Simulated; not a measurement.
**Calculated electric field gradients for MoS2**

The cell is a structure deposited in the COD, ions relaxed with PBE at fixed cell.

Space group P6_3/mmc (No. 194); a = 3.1690, c = 12.3240 Å, γ = 120.00°.

| site | Wyckoff | site symmetry | x | y | z |
| --- | --- | --- | --- | --- | --- |
| Mo | 2c | -6m2 | 0.3333 | 0.6667 | 0.2500 |
| S | 4f | 3m. | 0.3333 | 0.6667 | 0.6233 |

One atom of each set is listed.

The numbers come from a DFT calculation (LDA, plane waves and PAW, scalar-relativistic, collinear spin, 420 eV cutoff, Γ-centred 11×11×3 k-points, Fermi–Dirac smearing 0.02 eV). Start moments as typed (μB): 2 on each Mo, none on the rest.

C_Q = eQV_zz/h, which is 24.18 MHz for Q = 1 b and V_zz = 10²¹ V/m²; η = (V_xx − V_yy)/V_zz.

Mo-95: I = 5/2, Q = -22.00 mb; S-33: I = 3/2, Q = -69.40 mb. Q values from Pyykkö, Mol. Phys. 116, 1328 (2018).

```json
{"site": "Mo", "atoms": "2", "first shell": "6 S at 2.41 Å", "V_zz (10²¹ V/m²)": "-7.73", "η": "0.00", "C_Q (MHz)": "4.11"}
{"site": "S", "atoms": "4", "first shell": "3 Mo at 2.41 Å", "V_zz (10²¹ V/m²)": "-5.32", "η": "0.00", "C_Q (MHz)": "8.93"}
```

An axis of threefold or higher order runs through Mo and S, so V_zz lies along it and η is zero.

At this cell the LDA pressure is -5 GPa, so with LDA the cell would shrink if it were relaxed. The largest force is 0.4 eV/Å, so the atoms aren't at the calculated equilibrium and relaxing them would move these values. Without spin–orbit coupling (the program notes it for Mo) the gradients can shift by some per cent, and by up to a factor of two, as the program warns. The start moments die out, and the run ends without spin.

Hardware: 4 threads of Intel Xeon 6975P-C (Granite Rapids) (x86_64; 16 cores open to the job, memory cap 8.0 GiB, no GPU), a shared host with a load of 0.1 a core. Wall time 3.5 s, CPU time 11 s, peak memory 0.63 GiB.
